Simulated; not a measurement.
With PBE (plane waves, PAW), YCo₃B₂ in the hexagonal phase (P6/mmm; Co on 3g, Y on 1a, B on 2c) relaxes to a = 5.013 Å, c = 3.000 Å. Against the elements it lies at -493 meV/atom, with no fitted shifts.

Electronic character: metallic (no gap). The magnetic state found is non-magnetic (starting moments vanished).

The bulk modulus is 207 GPa.

The workflow started from an entry of the Crystallography Open Database (COD). Its standing as an ambient phase is unchecked. The cell was relaxed with PBE under the symmetry of its start; its stability against distortions is not shown here. The workflow began spin-polarised and lost its moments. The references are the lowest solids computed at this level, not always the standard phases. Spin–orbit coupling is left out wherever it is not named.

Potentials: the later of the program's two PAW sets.
